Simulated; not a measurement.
The elements of this relaxed trial crystal are hidden behind letters.

```
lattice vectors (Å)
   0.0000    3.7187    3.7187
   3.7187    0.0000    3.7187
   3.7187    3.7187    0.0000
fractional positions
X 0.7500 0.7500 0.7500
X 0.2500 0.2500 0.2500
Z 0.0000 0.0000 0.0000
```

Method: DFT PBE, scalar-relativistic, plane waves, PAW. Cutoff 420 eV, Γ-centred 10×10×10 mesh (3-atom cell), Gaussian smearing of 0.10 eV, collinear spin.

- Space group: Fm-3m (No. 225)
- Conventional cell: a = 7.437 Å
- Volume per atom: 34.28 Å³
- Density: 8.38 g/cm³
- Formation energy: −0.11 eV/atom
- Gap on the 10×10×10 mesh of the 3-atom cell: 0 eV (a metal)
- Net moment per atom: 5.05 μB

Energies are uncorrected and count from the elements' standard states at the same level.

Problem. X is a lanthanide and Z is a p-block element of period 6. Which elements are they?

Solution. X = Gd, Z = Tl, so the formula is Gd2Tl, here in the fluorite type. Density times volume gives a mean mass of 8.38 × 34.28/1.6605 = 173.0 u per atom, and this set has 173.0 u. Among the elements that the hints allow, noble gases aside, only these give it. Gd has 4 Tl at 3.22 Å and 6 Gd at 3.72 Å; around Tl lie 8 Gd at 3.22 Å.

These runs have no spin–orbit coupling, which can matter for Tl. The 4f shell of Gd is treated without a Hubbard U, which places its levels poorly. Another magnetic order may lie lower. A structure relaxed within its symmetry needn't be a true minimum.

Wall-clock times with 3 atoms in the input, where recorded: PBE single point, 15 s; PBE cell relaxation, 3.2 min. They ran on one thread of Arm Neoverse N1. Launch command: `dft run input.yaml --threads 1 --pin off --max-ram 2560MiB --backend cpu --events-out ev --progress --plain --runs-dir out`. The times give a sense of scale, and aren't a controlled comparison. The hosts were shared, and the program was a development build.
